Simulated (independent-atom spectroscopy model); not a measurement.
Simulated ion backscattering from a thin film (Rutherford cross sections with L'Ecuyer screening, mean atomic weights, no energy loss or resonances); ideal resolution, and atoms about as light as the ion give no peak. Conditions: 1.5 MeV ⁴He ions, scattering angle 120°.

Q: Which composition gives this spectrum?

| energy (keV) | relative intensity |
| --- | --- |
| 1288 | 66.8 |
| 1308 | 20.9 |
| 1377 | 100.0 |

In this model the signal per atom, relative to the largest, is 0.334 for the peak at 1288, 0.417 for the peak at 1308, 1.00 for the peak at 1377.

A. Sr₂PrSe₂
B. Sr₂Pr₃Se₄
C. Sr₂PrSe₄
D. SrPr₂Se₄

A: D. Assignments: 1288 Se, 1308 Sr, 1377 Pr. Intensity over signal per atom gives Se 66.8/0.334 ≈ 200, Sr 20.9/0.417 ≈ 50, Pr 100.0/1.00 ≈ 100, in the ratio 4 : 1 : 2.
